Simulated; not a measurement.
CoPdO$_{2}$:
```yaml
crystal:
  lattice:
    - [1.41274, 0.81565, 5.92069]
    - [-1.41274, 0.81565, 5.92069]
    - [0.00000, -1.63129, 5.92069]
  atoms:
    - { symbol: Co, position: [0.50000, 0.50000, 0.50000] }
    - { symbol: Pd, position: [0.00000, 0.00000, 0.00000] }
    - { symbol: O, position: [0.88730, 0.88730, 0.88730] }
    - { symbol: O, position: [0.11270, 0.11270, 0.11270] }
```

Relaxed with r²SCAN. Special points in fractions of this cell's reciprocal vectors: Γ (0.000, 0.000, 0.000); T (0.500, 0.500, 0.500); H2 (0.821, 0.179, 0.500); H0 (0.500, -0.179, 0.179); L (0.500, 0.000, 0.000); S0 (0.340, -0.340, 0.000); S2 (0.660, 0.000, 0.340); F (0.500, 0.000, 0.500).

Q: List the band energies nearest the Fermi level at these points for plane-wave PAW r²SCAN with spin–orbit coupling.

A: In eV from the Fermi level; about four levels below and three above (degenerate sets whole), none deeper than 8.9 eV; points with the same levels are listed once.

| k | below | above |
|---|---|---|
| Γ | -1.65 -1.65 -1.52 -1.52 | 2.31 2.31 2.33 2.33 |
| T | -1.05 -1.05 -0.97 -0.97 | 2.04 2.04 2.08 2.08 |
| H2 | -1.55 -1.55 -1.25 -1.25 | 0.42 0.42 1.64 1.64 |
| L | -1.34 -1.34 -0.58 -0.58 | 0.79 0.79 1.63 1.63 |
| S0 | -1.57 -1.57 -1.22 -1.22 | 0.41 0.41 1.65 1.65 |
| F | -1.36 -1.36 -0.58 -0.58 | 0.28 0.28 2.22 2.22 |

Space group R-3m. Symmetry was held in the r²SCAN relaxation. The workflow began spin-polarised and lost its moments. No Hubbard U is applied. The compound, the delafossite PdCoO$_{2}$, is a true metal: with an odd number of electrons per cell (47 valence electrons here) and no moments, one band stays half filled.

Potentials: the earlier of the program's two PAW sets. The files were generated under PBE; for other functionals the program regenerates the frozen cores, and for LDA and PBEsol the local potential too.
